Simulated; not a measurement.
TiBe$_{2}$ (cubic Laves (MgCu2 type), Fd-3m) at seven volumes, the unnamed program at the r²SCAN level (PAW), scaled uniformly. One row is withheld.

```csv
V (Å³/atom),P (GPa)
10.092,14.15
10.425,8.79
10.758,?
11.090,0.01
11.423,-3.57
11.756,-6.69
12.088,-9.41
```

Question: Fit the shown pressures and predict the withheld one.

Answer: Third-order Birch–Murnaghan: P = (3/2)B₀(x^(7/2) − x^(5/2))[1 + (3/4)(B′ − 4)(x − 1)] with x = (V₀/V)^(2/3). Least squares on the six rows gives V₀ = 11.091 Å³/atom, B₀ = 127.2 GPa, B′ = 3.50. At V = 10.758, x = 1.0205 and P = 4.09 GPa. The run itself gave 4.10 GPa.

The first step of the workflow began from a Materials Project structure, measured or hypothetical; the Crystallography Open Database copy checked does not list it. Its standing as an ambient phase is unchecked. The cell was relaxed with r²SCAN under the symmetry of its start; its stability against distortions is not shown here. The final state is ferromagnetic, chosen from 4 collinear starts compared on coarse meshes (ties went to the first, and starts can fall back to one state), not a proven ground state. Other orbital occupations within this spin state were not tried.

Potentials: the later of the program's two PAW sets.
